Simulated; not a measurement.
MoPt2-type PaZn2

Computed with an electronic-structure code (plane waves, PAW, 420 eV cutoff): PBE, scalar-relativistic, collinear spin, 14×14×14 k-mesh, Gaussian smearing of 0.05 eV. The datasets are the program's generated set soft_2.

```
CELL_PARAMETERS angstrom
-1.48763 2.29926 4.44129
1.48763 -2.29926 4.44129
1.48763 2.29926 -4.44129
ATOMIC_POSITIONS crystal
Pa 0.00000 0.00000 0.00000
Zn 0.66020 0.66020 0.00000
Zn 0.33980 0.33980 0.00000
```

The cell came from substitution into a structure type; no database entry of this phase was matched, which doesn't show that none exists.

Magnetic state: ferromagnetic, site spin moments Pa 0.91 μB.

The cell is relaxed to zero pressure at this level.

Path: Γ–X–F2 | Σ0–Γ–Y0 | U0–X | Γ–R–W–S–Γ–T–W, with Γ = (0.000, 0.000, 0.000), X = (0.500, 0.500, -0.500), F2 = (0.278, 0.722, -0.278), Σ0 = (-0.278, 0.278, 0.278), Y0 = (0.317, -0.317, 0.317), U0 = (0.683, 0.317, -0.317), R = (0.000, 0.500, 0.000), W = (0.250, 0.250, 0.250), S = (0.500, 0.000, 0.000), T = (0.000, 0.000, 0.500) in reciprocal vectors of the calculation's cell.

Problem. Is it a metal or an insulator, and if it has a gap, where are the band edges on this path?

Solution. A metal: bands cross the Fermi level.

Bands as a text map, energy in eV from the Fermi level (dashes), each leg drawn with the same width, + spin up, o spin down, # both:
```
  1.75 |ooooooo#+++++++ooooooo#oooooooooo #+++      #ooooooooo         
  1.50 |+++#++++o    o ++++++++##+++++++#++   +++++##++#+++++oo++++++++
  1.25 |ooo#    +ooooooo#oooo####oo   oo#oooooooooo#++++ oooo##oooooooo
  1.00 |    ooooo#######     #####+ooo  +#+#####oo###oooo    ###  ooooo
  0.75 |#######o######+ +####o###oo#####o #++++##############o+########
  0.50 |   o+##+++###o +o    +   ++++#  o++#++#+++#oo  o#   o++#####+++
  0.25 |   + ++++ ++++o     #        +   oo oo#+  o+ oo+ #   #o+++#+   
  0.00 |+++++++#+#---+#--++++++++++++++++o#++++---+-++++++++#-+-##+----
 -0.25 |  o oooo +    +o+   ++     ooo o+++ oo     +#   ++   o         
 -0.50 |oo+ ++++o      + oo    oooo  +o  # #+#       oo    o +         
 -0.75 |  ooooo       o#   oo o     +o  ooooo+      #++o oo #+         
 -1.00 | o #    +o    #+   # o +++++o  +++#++ o  o  +  +o + + o oo     
 -1.25 | +       +oooo oo+    +            oo +  + o ooo       o++#o   
 -1.50 |#+#++++       +##o#++        +### + +###o  +    #++#  ++   ##oo
 -1.75 |+o+       ++++ ++++  #     o+ +o   +   +#       +  + o #    +##
 -2.00 |#+        #  #o  ##  +     +  #+         oo  +++ o # +o        
 -2.25 |              + o   o o          oo      #+      +    +        
 -2.50 |           ##   +  o+ +   o     o++    oo         # #  oooooooo
 -2.75 |o         o      oo#      +   oo+  #   +++         o+o#++++++++
 -3.00 |+         +  o   ++    ooo    ++    # o           #+ +         
 -3.25 | #         oo#           +           o+                        
 -3.50 |          o++       o  ++            #    #                    
 -3.75 |  o       +         +              o#+o          #             
 -4.00 |  +      #                         +  +o                       
 -4.25 |         #           #                 +#oo     #      ooooo###
 -4.50 |   #                   oo                ++#           +++++   
 -4.75 |        #             #++#        o        +####               
 -5.00 |    #  #+     o        ####o      +                            
        Γ    X     FΣ     Γ    YU    XΓ    R    W     S    Γ    T     W
```

Spin–orbit coupling, which matters for such heavy elements, is left out. The run wasn't fully tested for a lower electronic state. Site moments are of spin, integrated over atomic spheres. The moments were started parallel, and the real magnetic order may be another.

The run behind this (3 atoms in its input, 2 SCF iterations) took 61 s (wall time) on 2 threads (processor not recorded). The program was a development build.
